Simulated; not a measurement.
hypothetical PdGe (rock salt)

```yaml
crystal:
  lattice:
    - [0.00000, 2.56412, 2.56412]
    - [2.56412, 0.00000, 2.56412]
    - [2.56412, 2.56412, 0.00000]
  atoms:
    - { symbol: Ge, position: [0.00000, 0.00000, 0.00000] }
    - { symbol: Pd, position: [0.50000, 0.50000, 0.50000] }
```

The slice is a {100} plane (indices of the conventional cell) through the point (0.000, 0.000, 0.000) (fractional), spanned by u = [100] and v = [0 1 -1] in vectors of this cell: u (3.63 Å) and v (3.63 Å, at 90° to u). It covers one period; positions are fractions (u, v).

Level of theory: PBEsol (plane waves to 420 eV, PAW, scalar-relativistic). k mesh 16×16×16. Inside the PAW spheres the values are not all-electron values, and peaks at nuclei hang on which shells count as valence. PdGe is run without spin polarisation. PdGe was placed on the rocksalt prototype; in this space group it isn't among the measured cells at hand, so it is a hypothetical phase, unless it forms under other conditions; the measured ambient cells at hand have space group No. 62. PdGe was relaxed with its symmetry unable to fall.

### Question
What is the valence density on the shortest Ge–Pd line in this plane (2.56 Å), at its minimum between the atoms?

### Answer
0.38 e/Å³.

### Question
What is the ELF at the density minimum of the shortest Ge–Pd line in this plane (2.56 Å)?

### Answer
0.4.

### Question
Sketch the electrostatic potential energy of an electron, from the cell's mean on this plane as a map.

### Answer
```
|xxxxxxxxx -+#%@@@@@%#+- xxxxxxxx|
|xxxxxxxxx -+#%@@@@@%#+- xxxxxxxx|
|xxxxxxxxx -+#%%%%%%%#+- xxxxxxxx|
|xxxxxxxx .=+*#######*+=. xxxxxxx|
|xxxxxxxx :=+*********+=: xxxxxxx|
|xxxxxxx .-====-----====-. xxxxxx|
|xxxxxx .:--::       ::--:. xxxxx|
|xxxx  .:-:.  xxxxxxx  .:-:.  xxx|
|    .:--:. xxxxxxxxxxx .:--:.   |
|:---===-. xxxxxxxxxxxxx .-===---|
|++++++=- xxxxxxxxxxxxxxx -=+++++|
|####**=: xxxxxxxxxxxxxxx :=**###|
|%%%%#*= xxxxxxxxxxxxxxxxx =*#%%%|
|@@@%#*= xxxxxxxxxxxxxxxxx =*#%@@|
|@@@%#*- xxxxxxxxxxxxxxxxx -*#%@@|
|@@@%#*- xxxxxxxxxxxxxxxxx -*#%@@|
|@@@%#*- xxxxxxxxxxxxxxxxx -*#%@@|
|@@@%#*= xxxxxxxxxxxxxxxxx =*#%@@|
|%%%%#*= xxxxxxxxxxxxxxxxx =*#%%%|
|####**=: xxxxxxxxxxxxxxx :=**###|
|++++++=- xxxxxxxxxxxxxxx -=+++++|
|:---===-. xxxxxxxxxxxxx .-===---|
|    .:--:. xxxxxxxxxxx .:--:.   |
|xxxx  .:-:.  xxxxxxx  .:-:.  xxx|
|xxxxxx .:--::       ::--:. xxxxx|
|xxxxxxx .-====-----====-. xxxxxx|
|xxxxxxxx :=+*********+=: xxxxxxx|
|xxxxxxxx .=+*#######*+=. xxxxxxx|
|xxxxxxxxx -+#%%%%%%%#+- xxxxxxxx|
|xxxxxxxxx -+#%@@@@@%#+- xxxxxxxx|
|xxxxxxxxx -+#%@@@@@%#+- xxxxxxxx|
|xxxxxxxxx -+#%@@@@@%#+- xxxxxxxx|
```
Scale: ten equal steps from 1.00 (start of ' ') to 9.52 (end of '@'), in the order ' .:-=+*#%@'. Values: electrostatic potential energy of an electron, from the cell's mean, in eV. The map has 32 points along u (one character each, u = 0 at the left) and 32 along v (v = 0 in the bottom row). Points within 1 Å of a nucleus are blanked (x), as the pseudised field means little there. Values under 1 eV are set to 1. The zero, the cell's mean, hangs on the PAW cores.
